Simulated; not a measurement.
# ErAgC: competing structures

Level of theory: DFT PBE, scalar-relativistic, plane waves, PAW, and for the lanthanide a 4f-in-core norm-conserving potential. All cells share a 770 eV cutoff and Γ-centred k meshes spaced at most about 0.3 Å⁻¹ (about 0.25 or finer for metals, 2π included). No spin polarisation.

The zero of energy is the elements' standard structures at the same level; no fitted shifts are applied.

These are static total energies at zero pressure. The comparison covers the computed candidates alone. The reference form of C is held partly by dispersion forces, which this level lacks.

Invented guesses were relaxed alike, and ends that match in structure were merged. ΔE counts from the first row. Coordination counts C atoms around Ag and Er (those within 1.25 times the shortest such distance or 1.15 times the sum of covalent radii, 1.27 where that leaves under three; a plus sign parts nearer from farther groups; the shortest distance is added where it exceeds 1.18 times the sum of covalent radii). The ends were matched against large subsets of the Crystallography Open Database and the Materials Project, so a missing match doesn't prove that a structure is unreported.

| # | reached from | type and space group | atoms | Å³/atom | coordination | ΔE (meV/atom) | gap on mesh (eV) | in databases |
| --- | --- | --- | --- | --- | --- | --- | --- | --- |
| 1 | TmCoC type (Pmmm), changed on relaxing | P4/mmm (No. 123) | 3 | 17.3 | Er 4, Ag 2 | 0 | 0.00 | no match |
| 2 | EuHCl type (P4/nmm) | P4/nmm (No. 129) | 6 | 16.0 | Er 1+4, Ag 4 from 2.8 Å | 193 | 0.00 | no match |
| 3 | YPPt type (P-6m2) | P-6m2 (No. 187) | 3 | 16.1 | Er 6, Ag 3 | 351 | 0.00 | no match |
| 4 | DyHSe type (P-6m2) | P-6m2 (No. 187) | 3 | 19.0 | Er 3, Ag 6 from 3.1 Å | 587 | 0.00 | no match |
| 5 | random cell | P4/mmm (No. 123) | 3 | 25.9 | Er 2, Ag 8 from 3.7 Å | 1495 | 0.00 | no match |

The lowest: Space group P4/mmm (No. 123), tetragonal, a = 3.479 Å, c = 4.291 Å. Er is surrounded by 4 C at 2.46 Å, 8 Ag at 3.26 Å and 4 Er at 3.48 Å; Ag has 2 C at 2.15 Å, 8 Er at 3.26 Å and 4 Ag at 3.48 Å; C has 2 Ag at 2.15 Å and 4 Er at 2.46 Å. Its energy over the elements is +0.07 eV/atom. It can't be a ground state, since the elements alone are lower. An observed structure of this formula, if there is one, may be missing.

```
Er Ag C
1.0
     3.47944    0.00000    0.00000
     0.00000    3.47944    0.00000
     0.00000    0.00000    4.29075
Er Ag C
1 1 1
Direct
  0.00000 0.00000 0.00000
  0.50000 0.50000 0.50000
  0.50000 0.50000 0.00000
```

The second: Space group P4/nmm (No. 129), tetragonal, a = 3.739 Å, c = 6.865 Å. Er has 1 C at 2.37 Å, 4 C at 2.66 Å, 4 Ag at 3.04 Å, 4 Er at 3.36 Å and 4 Er at 3.74 Å; around Ag lie 4 Ag at 2.64 Å, 4 C at 2.82 Å and 4 Er at 3.04 Å; around C lie 1 Er at 2.37 Å, 4 Er at 2.66 Å and 4 Ag at 2.82 Å. Counting C atoms around Ag and Er, the first has Er 4, Ag 2 and the second has Er 1+4, Ag 4 from 2.8 Å. Cells relaxed within their symmetry can be saddle points. Some candidate types were left out of the draw beforehand, so a known form may be missing.

The lanthanide is trivalent by construction, without f bands, f moments or other valences. The reference runs of the other elements, and any phases without the lanthanide, used 420 eV, which shifts energies against them by under 10 meV/atom. The lanthanide's reference is the lowest of its hcp, dhcp and fcc cells.
